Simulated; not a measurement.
Sr2CuBrO2 squeezed and stretched

A database entry relaxed whole under r2SCAN (R-3m):

```xyz
6
Lattice="2.0218 1.1673 9.4385 -2.0218 1.1673 9.4385 0.0000 -2.3346 9.4385" Properties=species:S:1:pos:R:3 pbc="T T T"
Sr    0.0000    0.0000   21.1658
Sr    0.0000    0.0000    7.1498
Cu    0.0000    0.0000   14.1578
Br    0.0000    0.0000    0.0000
O     0.0000    0.0000   12.3651
O     0.0000    0.0000   15.9504
```

The cell was scaled uniformly, its shape held, and the atoms relaxed at each volume with plane-wave PAW DFT (r2SCAN, 500 eV, 8×8×8 Γ-centred mesh, fermi-dirac occupations of width 0.020 eV; no spin, no spin-orbit coupling). One row is withheld.

```csv
volume (Å³/atom),energy over the lowest (meV/atom),pressure (GPa),gap over mesh and path (eV)
20.939,15.0,3.81,2.872
21.384,6.4,2.39,2.874
21.830,1.5,1.13,2.876
22.275,0.0,0.00,2.850
22.721,?,?,?
23.166,5.5,-1.90,2.726
23.612,11.9,-2.70,2.668
```

Problem. Fit the pressures of the other rows to the third-order Birch-Murnaghan form.

Solution. With f = [(V₀/V)^(2/3) − 1]/2 and P = 3B₀f(1 + 2f)^(5/2)[1 + 3(B₀′ − 4)f/2], least squares gives V₀ = 22.27 Å³ an atom, B₀ = 53.2 GPa and B₀′ = 4.8; the rows miss the fit by less than 0.01 GPa. The slope of the energies differs from these pressures by less than 0.05 GPa.

Problem. How does the gap move with volume?

Solution. It runs from 2.87 eV at the smallest volume to 2.67 eV at the largest, not along one parabola: a band edge changes its place in the zone on the way, so no one slope is given.

Problem. What does the withheld row hold?

Solution. The fit gives -1.01 GPa at 22.721 Å³; the run gave -1.00 GPa and 1.4 meV an atom. Its gap is 2.786 eV.

Caveats: the shape of the cell was held, so B₀ is an upper bound where the axes differ in stiffness; 0 K, fixed nuclei; the symmetry was kept, and this need not be the phase that is stable at 0 K; one mesh for all volumes; r2SCAN gaps lie as a rule under measured ones; no spin-orbit coupling, which narrows gaps of heavier elements; pressure is positive in compression.

Timing: 8 timed runs behind this (inputs of 6 atoms) took 84 s to 2.9 min of wall time each (median 2.3 min), on 2 threads of Arm Neoverse V1. Launch command: `dft run input.yaml --threads 2 --pin off --max-ram 5632MiB --backend cpu --events-out ev --progress --plain --runs-dir out`. The hosts were shared, and the program was a development build.
